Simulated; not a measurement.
TiAs₄Si₂:
```yaml
crystal:
  lattice:
    - [3.70062, 0.00000, 0.00000]
    - [-1.85031, 3.20483, 0.00000]
    - [0.00000, 0.00000, 46.00000]
  atoms:
    - { symbol: As, position: [0.33333, 0.66667, 0.39394] }
    - { symbol: Si, position: [0.66667, 0.33333, 0.41745] }
    - { symbol: As, position: [0.66667, 0.33333, 0.46822] }
    - { symbol: Ti, position: [0.00000, 0.00000, 0.50000] }
    - { symbol: As, position: [0.33333, 0.66667, 0.53178] }
    - { symbol: Si, position: [0.33333, 0.66667, 0.58255] }
    - { symbol: As, position: [0.66667, 0.33333, 0.60606] }
```
Free-standing layer in the xy plane with vacuum along z and no interaction between images.

Relaxed with PBE. Special points in fractions of this cell's reciprocal vectors: Γ (0.000, 0.000, 0.000); M (0.500, 0.000, 0.000); K (0.333, 0.333, 0.000).

List the band energies nearest the Fermi level at these points for DFT-PBE with spin–orbit coupling with PAW potentials.

In eV from the Fermi level; about four levels below and three above (degenerate sets whole), none deeper than 8.9 eV; points with the same levels are listed once.

```json
[
 {"k": "Γ", "below": "-1.15 -1.15 -1.05 -1.05", "above": "0.39 0.39 0.58 0.58 0.58 0.58"},
 {"k": "M", "below": "-0.47 -0.47 -0.24 -0.24", "above": "1.13 1.13 1.22 1.22"},
 {"k": "K", "below": "-1.79 -1.79 -1.76 -1.76", "above": "0.95 0.95 1.00 1.00"}
]
```

Space group P-3m1 (MA2Z4 (octahedral core, outer Z over the far inner Z)-type). The layer was typed in or built on a layer type; whether it exists free-standing was not checked. Symmetry was held in the PBE relaxation; whether a distortion lowers the energy is not shown. The run is not spin-polarised.

Potentials: the later of the program's two PAW sets.
